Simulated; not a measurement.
SiO$_{2}$:
```
CELL_PARAMETERS angstrom
     -4.46976     4.46976     2.61603
      4.46976    -4.46976     2.61603
      4.46976     4.46976    -2.61603
ATOMIC_POSITIONS crystal
  Si 0.17696 0.17696 0.35392
  Si 0.82304 0.82304 0.64608
  Si 0.17696 0.82304 0.00000
  Si 0.82304 0.17696 0.00000
  O  0.50000 0.50000 0.50000
  O  0.50000 0.00000 0.00000
  O  0.00000 0.00000 0.50000
  O  0.00000 0.50000 0.00000
  O  0.00000 0.20885 0.20885
  O  0.00000 0.79115 0.79115
  O  0.20885 0.00000 0.20885
  O  0.79115 0.00000 0.79115
```

Relaxed with r²SCAN. Special points in fractions of this cell's reciprocal vectors: Γ (0.000, 0.000, 0.000); X (0.000, 0.000, 0.500); M (-0.500, 0.500, 0.500); Z (0.336, 0.336, -0.336); Z0 (-0.336, 0.664, 0.336); P (0.250, 0.250, 0.250); N (0.000, 0.500, 0.000).

Task: List the band energies nearest the valence-band maximum at these points for DFT-r²SCAN with PAW potentials.

Result: In eV from the valence-band maximum; about four levels below and three above (degenerate sets whole), none deeper than 8.9 eV; points with the same levels are listed once.

```csv
k,below,above
Γ,-0.82 -0.67 -0.02 0.00,6.08 9.00 9.56
X,-0.46 -0.38 -0.38 -0.24,7.20 7.63 9.55
M,-1.02 -1.02 -0.18 0.00 0.00,8.14 8.46 8.46
Z,-1.31 -0.50 -0.50 -0.15,8.50 9.09 9.27
P,-0.74 -0.74 -0.53 -0.34,8.41 8.80 8.89 8.89
N,-1.10 -0.77 -0.59 -0.25,8.28 8.44 9.32
```

Space group I4/mmm. The first step of the workflow began from a Materials Project structure, measured or hypothetical; the Crystallography Open Database copy checked does not list it. It is not the phase usual at ambient conditions (space group No. 92, 152, 154). Symmetry was held in the r²SCAN relaxation. At this level the phase is dynamically unstable (imaginary phonons).

Potentials: the earlier of the program's two PAW sets. The files were generated under PBE; for other functionals the program regenerates the frozen cores, and for LDA and PBEsol the local potential too.
